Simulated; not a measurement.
Input:

Input:
```yaml
crystal:
  lattice:
    - [-1.7410420617, 1.7410420617, 1.7410420617]
    - [1.7410420617, -1.7410420617, 1.7410420617]
    - [1.7410420617, 1.7410420617, -1.7410420617]
  atoms:
    - { symbol: Zr, position: [0.0, 0.0, 0.0] }
kpoints:
  mp_grid: { grid: [16, 16, 16] }
  band_path:
    path:
      - [[0.0, 0.0, 0.0], [0.5, -0.5, 0.5], [0.0, 0.0, 0.5], [0.0, 0.0, 0.0], [0.25, 0.25, 0.25], [0.5, -0.5, 0.5]]  # Γ-H-N-Γ-P-H
      - [[0.25, 0.25, 0.25], [0.0, 0.0, 0.5]]  # P-N
    npoints: 18
basis: { xc_grid: 2 }
hamiltonian:
  xc: lda
  pseudopotentials: { paw: { folder: ./paw }, kind: paw }
scf:
  n_extra_bands: 8
  convergence: { dr2_threshold: 0.0000000001 }
  occupations: { method: gaussian, width: 0.1 }
checkpoint: { write: metal.run }
output:
  forces: true
  stress: true
  eigenvalues: true
  cutoff_correction: 700 eV
  dos:
    e_range: [-15.0, 12.0]
    de: 0.05
    nscf_kmesh: { grid: [25, 25, 25] }
    projected: { site_lists: { cell: [Zr] } }
```

Output (shortened):

```
Pseudopotential: Zr, paw, valence charge 12
Functional definition: SPW92
Crystal: 1 atoms, lattice volume = 21.110 Å³
Basis set: ecut = 420 eV, 381 PW (Γ), exchange–correlation on 48×48×48 points (8 copies of the dense FFT grid, shifted against one another)
Bands: 14, of which v1, the nominal top of the filled ones, is band 6 counted from 1 (5 counted from 0)
Symmetry: 48 space group operations
Space group: Im-3m (ITA 229), of the structure as read, at distance tolerance 2.8e-5 Å
k-points: 145 of 4096
SCF iter   1: F=—  HF=-4077.498132 eV  |F-HF|=—  |Δ(HF+E_count)|=         —  Δρ=2.15e-2  dr2=1.30e-1  ethr=3.10e-3  ⟨swp⟩=5.2  Hψ=10888  notcnv=0  defer=58
preconditioner: auto → none
SCF iter   2: F=—  HF=-4077.443363 eV  |F-HF|=—  |Δ(HF+E_count)|=   5.48e-2  Δρ=5.78e-3  dr2=4.63e-3  ethr=1.08e-3  ⟨swp⟩=2.6  Hψ=4373  notcnv=0  defer=340
SCF iter   3: F=—  HF=-4077.442990 eV  |F-HF|=—  |Δ(HF+E_count)|=   3.73e-4  Δρ=1.99e-3  dr2=3.25e-4  ethr=3.86e-5  ⟨swp⟩=2.0  Hψ=2147  notcnv=0  defer=340
SCF iter   4: F=—  HF=-4077.443155 eV  |F-HF|=—  |Δ(HF+E_count)|=   1.65e-4  Δρ=1.03e-4  dr2=1.08e-6  ethr=2.71e-6  ⟨swp⟩=2.0  Hψ=2050  notcnv=0  defer=340
SCF iter   5: F=—  HF=-4077.443156 eV  |F-HF|=—  |Δ(HF+E_count)|=   9.47e-7  Δρ=1.26e-5  dr2=7.94e-9  ethr=9.01e-9  ⟨swp⟩=2.4  Hψ=2436  notcnv=0  defer=340
SCF iter   6: F=-4077.443156 eV  HF=-4077.443156 eV  |F-HF|=4.09e-12  |Δ(HF+E_count)|=   1.89e-9  Δρ=8.00e-7  dr2=3.26e-11  ethr=1.00e-12  ⟨swp⟩=7.4  Hψ=10291  notcnv=0
SCF 1 converged in 6 iterations: F = -4077.443156 eV  dr2 = 3.26e-11
NSCF: frozen V_eff on 110 k-points
NSCF: frozen V_eff on 455 k-points
SCF converged after 6 iterations
Free energy (F): -4077.443156 eV
Harris-Foulkes:  -4077.443156 eV  (|F-HF|=4.09e-12)
Internal energy: -4077.435086 eV  (E = F + TS)
E sigma→0 (E₀):  -4077.439121 eV
Entropy (-TS):   -0.008070 eV (-8.070 meV/atom)
Estimated correction to a cutoff of 700 eV: -0.000235 eV
Fermi energy:    15.043115 eV
--- Per-component energies (eV) ---
  E_band       = -78.263204
  E_kinetic    = 318.671606
  E_local      = -563.286159  (includes V_loc(G=0)·N_el)
  E_nonlocal   = 80.208206
  E_hartree    = 183.552518
  E_xc         = -154.207383
  E_vxc        = -183.341790  (∫ρ·V_xc dr)
  E_paw        = -2859.179289  (= ΣΔE_a)
  E_vpaw       = -97.620089  (= ΣTr[D̂ρ^β])
  E_aug_tail   = -0.000024  (compensation charges beyond the density's cutoff)
  E_ewald      = -1083.564961
  E_core_change = 0.370400  (= ΣΔE_core)
  E_smearing   = -0.008070  (= −TS)
  E_closure    = 0.000000  (closes the sum)
  Σ components = -4077.443156   (vs F -4077.443156, Δ=0.00e0)
  [band-id]    e_kinetic+e_local+e_nonlocal+2·e_hartree+e_vxc+e_vpaw+e_augmentation_tail = -78.263215   (vs E_band -78.263204, Δ=-1.05e-5)
--- Forces (eV/Å), atoms counted from 1 ---
  atom   1  Zr     0.00000000     0.00000000     0.00000000
  max |Σ_I F_I| component: 0.0 eV/Å
--- Stress (GPa, compression-positive) ---
       -0.000296       0.000000       0.000000
        0.000000      -0.000296       0.000000
        0.000000       0.000000      -0.000296
  P = ⅓ Tr σ = -0.0003 GPa (-0.003 kbar)
--- Band table (eV; the first three rows and the last of 145) ---
  k-point 0: bands = ["-33.1117", "-10.5090", "-10.5090", "-10.5090", "9.5593", "16.1855", "16.1855", "16.1855", "18.9487", "18.9487", "27.7697", "27.7697", "27.7697", "38.0256"]
  k-point 1: bands = ["-33.1032", "-10.5642", "-10.5255", "-10.5096", "9.7096", "16.0832", "16.1538", "16.3320", "18.7819", "18.9457", "27.9079", "28.0365", "28.1697", "36.6245"]
  k-point 2: bands = ["-33.0788", "-10.7189", "-10.5719", "-10.5111", "10.1364", "15.8087", "16.0167", "16.7654", "18.4745", "18.9490", "28.2391", "28.8023", "29.1375", "34.8988"]
  k-point 144: bands = ["-32.7228", "-11.4090", "-11.4090", "-11.4090", "12.0966", "12.0966", "21.3509", "21.3509", "21.3509", "23.2289", "23.2289", "23.2289", "31.4768", "34.7819"]
```

Cost: around 6 core-seconds (rough) on shared cores.

This is a known high-temperature phase of the composition, computed here at zero pressure and temperature. The LDA relaxation kept the symmetry of its start. At this level the phase is dynamically unstable (imaginary phonons). No spin polarisation was allowed. Scalar-relativistic: spin–orbit coupling is off unless named, which matters more the heavier the elements.

Potentials: the earlier of the program's two PAW sets. The files were generated under PBE; for other functionals the program regenerates the frozen cores, and for LDA and PBEsol the local potential too.

The program is a plane-wave DFT code.
